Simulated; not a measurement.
An input:

Input:
```yaml
crystal:
  lattice:
    - [-2.8029398481, 2.8029398481, 8.8901718332]
    - [2.8029398481, -2.8029398481, 8.8901718332]
    - [2.8029398481, 2.8029398481, -8.8901718332]
  atoms:
    - { symbol: Cs, position: [0.3584085585, 0.3584085585, 0.0] }
    - { symbol: Cs, position: [0.6415914415, 0.6415914415, 0.0] }
    - { symbol: Ca, position: [0.0, 0.0, 0.0] }
    - { symbol: Br, position: [0.1601503843, 0.1601503843, 0.0] }
    - { symbol: Br, position: [0.8398496157, 0.8398496157, 0.0] }
    - { symbol: Br, position: [0.5, 0.0, 0.5] }
    - { symbol: Br, position: [0.0, 0.5, 0.5] }
kpoints:
  mp_grid: { grid: [7, 7, 7] }
basis: { xc_grid: 2 }
hamiltonian:
  xc: pbesol
  pseudopotentials: { kind: paw }
scf:
  occupations: { method: gaussian, width: 0.01 }
relax:
  f_tol: 0.002
  max_steps: 60
  cell: { stress_tol: 0.004 }
output: { eigenvalues: true }
```

Task: How many symmetry operations and irreducible k-points will the run report?

Result: 16 operations, 40 of 343 k-points.

Task: With a cutoff of 420 eV, how many plane waves at Γ?

Result: 5461.

It took around 2.9 core-minutes (rough) on shared server cores.

Space group I4/mmm. The workflow started from a Materials Project entry (that database holds measured and hypothetical structures alike); the Crystallography Open Database copy checked does not list it. Its standing as an ambient phase is unchecked. The PBEsol relaxation kept the symmetry of its start; whether a distortion lowers the energy is not shown. Scalar-relativistic: spin–orbit coupling is off unless named, which matters more the heavier the elements.

Potentials: the later of the program's two PAW sets.

The program is a plane-wave DFT code.
